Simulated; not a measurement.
A starting guess for VGe$_{2}$:

```xyz
3
Lattice="4.4662 0.0000 0.0000 -2.2331 3.8678 0.0000 0.0000 0.0000 4.8358" Properties=species:S:1:pos:R:3 pbc="T T T"
V      0.0000     0.0000     0.0000
Ge     0.0000     2.5786     2.4179
Ge     2.2331     1.2893     2.4179
```
Starting moments (μB, in the order of the atoms V Ge Ge): 2.0 0.0 0.0.

What pressure does plane-wave PAW PBE find here?

-7.9 GPa.

Cell and atoms are relaxed under the start's symmetry. What changes?

The volume shrinks by 42.6 % and the energy changes by -892 meV/atom; space group P6/mmm. Structure at the end of this first relaxation, on a coarse k-mesh:
```xyz
3
Lattice="4.6125 0.0000 0.0000 -2.3063 3.9946 0.0000 0.0000 0.0000 2.6010" Properties=species:S:1:pos:R:3 pbc="T T T"
V      0.0000     0.0000     0.0000
Ge     0.0000     2.6630     1.3005
Ge     2.3063     1.3315     1.3005
```

The cell is a constructed one: a structure type filled with these elements; neither database checked (COD, Materials Project) lists it. Whether it is the stable phase at ambient conditions was not checked. Symmetry was held in the PBE relaxation; whether a distortion lowers the energy is not shown. The workflow began spin-polarised and lost its moments.

Potentials: the later of the program's two PAW sets.
